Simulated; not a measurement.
NaNbO3 in space group Pnma (No. 62; Na on 4c, Nb on 4a, O on 4c, O on 8d) at seven volumes, plane-wave PAW LDA, shape and atoms relaxed at each. One row is withheld.

```json
[
 {"V (Å³/atom)": "10.287", "P (GPa)": "15.11", "gap on the k-mesh (eV)": "2.59"},
 {"V (Å³/atom)": "10.626", "P (GPa)": "?", "gap on the k-mesh (eV)": "?"},
 {"V (Å³/atom)": "10.965", "P (GPa)": "4.26", "gap on the k-mesh (eV)": "2.35"},
 {"V (Å³/atom)": "11.304", "P (GPa)": "-0.01", "gap on the k-mesh (eV)": "2.21"},
 {"V (Å³/atom)": "11.643", "P (GPa)": "-3.66", "gap on the k-mesh (eV)": "2.07"},
 {"V (Å³/atom)": "11.982", "P (GPa)": "-6.78", "gap on the k-mesh (eV)": "1.91"},
 {"V (Å³/atom)": "12.321", "P (GPa)": "-9.38", "gap on the k-mesh (eV)": "1.77"}
]
```

Question: Fit the shown pressures and predict the withheld one.

Answer: P = (3/2)B₀(x^(7/2) − x^(5/2))[1 + (3/4)(B′ − 4)(x − 1)] with x = (V₀/V)^(2/3). Least squares on the six rows gives V₀ = 11.303 Å³/atom, B₀ = 131 GPa, B′ = 4.29. At V = 10.626, x = 1.0420 and P = 9.24 GPa. The run itself gave 9.26 GPa.

Question: Do the same for the gap.

Answer: A parabola in y = ln(V/V₀) gives E_g = 2.21 + (-4.6)y + (-6)y² eV; at y = -0.0618 that is 2.47 eV. The run gave 2.47 eV.

Symmetry was held in the LDA relaxation. At this level the phase is dynamically unstable (imaginary phonons). No spin polarisation was allowed. Spin–orbit coupling is left out wherever it is not named.

Potentials: the later of the program's two PAW sets.
